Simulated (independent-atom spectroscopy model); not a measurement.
# SmMnO₃: ion backscattering

Material: SmMnO₃, density 7.267 g/cm³ (from a DFT-relaxed cell). Calculated for a thin film: kinematic factor at the mean atomic weight, Rutherford cross section in the laboratory frame with L'Ecuyer screening, area = atoms × cross section. Energy loss, isotope splitting and nuclear resonances are left out, resolution is ideal, and atoms about as light as the ion give no peak.

Conditions: 0.3 MeV ¹H ions, scattering angle 160°.

| energy (keV) | assignment | relative intensity | kinematic factor | cross section (b/sr) |
| --- | --- | --- | --- | --- |
| 234.9 | O | 5.2 | 0.7830 | 0.970 |
| 279.4 | Mn | 16.7 | 0.9313 | 9.45 |
| 292.3 | Sm | 100.0 | 0.9743 | 56.5 |
